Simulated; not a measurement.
CdO:
```
CdO
1.0
    0.00000     2.35292     2.35292
    2.35292     0.00000     2.35292
    2.35292     2.35292     0.00000
O Cd
1 1
Cartesian
  0.00000   0.00000   0.00000
  2.35292   2.35292   2.35292
```

Relaxed with r²SCAN.

Task: Give the Bader charges and basin volumes of the independent atoms, r²SCAN (plane waves, PAW).

Result: 

```tsv
atom	Bader charge (e)	Bader volume (Å³)
O1	-1.25	12.2
Cd2	+1.25	13.9
```

Space group Fm-3m (rock salt). The cell was relaxed with r²SCAN under the symmetry of its start. The volume moved by 20 % from the start of the relaxation.

Potentials: the later of the program's two PAW sets.
